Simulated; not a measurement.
A: GeO2 (alpha-quartz type, space group P3_121), a = b = 5.093 Å, c = 5.768 Å, α = β = 90.00°, γ = 120.00°
B: Hf (hcp, Mg type), a = b = 3.2042 Å, c = 5.0691 Å, α = β = 90.00°, γ = 120.00°
C: BN (wurtzite), a = 2.5545 Å, b = 2.5545 Å, c = 4.2246 Å, α = 90.00°, β = 90.00°, γ = 120.00°
D: Zr (hcp, Mg type), a = b = 3.2313 Å, c = 5.1732 Å, α = β = 90.00°, γ = 120.00°
E: CdSiP₂ (chalcopyrite), a = b = 5.724 Å, c = 10.582 Å, α = β = γ = 90.00°

Scan: energy against volume (even scaling of the relaxed cell, symmetry kept). All come from one method, each on a k mesh of its own. All were relaxed with their symmetry unable to fall. Hf is run without spin polarisation. Relaxed CdSiP2 has the space group of a phase filed in the COD or a table of measured cells, and wasn't matched to it further. Spin-orbit coupling is left out. Zr is run without spin polarisation.

Problem. Order them by bulk modulus at fixed cell shape (fitted) (lowest first) at the level PBE (plane waves to 420 eV, PAW, scalar-relativistic).

Solution. A (39.5 GPa), E (74.6 GPa), D (93.8 GPa), B (107 GPa), C (371 GPa)

(A scan under strain: stresses follow from slopes of the energy per volume, elastic moduli from its curvatures.)
